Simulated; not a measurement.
Consider the following.

GaN (NiAs type, space group No. 194), a = b = 2.9582 Å, c = 5.0331 Å, α = β = 90.00°, γ = 120.00°.

This is the HSE06-relaxed structure.

**Question.** All from DFT-HSE06 with PAW potentials, unless another level is named. Predict the band gap.

**Answer.** 2.69 eV (indirect).

**Question.** Next, the smallest direct gap on the standard path?

**Answer.** 3.12 eV.

**Question.** And the valence-band maximum?

**Answer.** on the Γ–M line, 29 % of the way from Γ.

Space group P6_3/mmc (NiAs type). The cell is a constructed one: a structure type filled with these elements; the Crystallography Open Database copy checked does not list it. It is not the phase usual at ambient conditions (wurtzite, space group No. 186). Symmetry was held in the HSE06 relaxation; whether a distortion lowers the energy is not shown. The hybrid was solved on a coarse mesh, the path and, where they were found, the r²SCAN edge points; its band edges are the extreme levels among these. Spin–orbit coupling is left out wherever it is not named.

Potentials: the later of the program's two PAW sets.
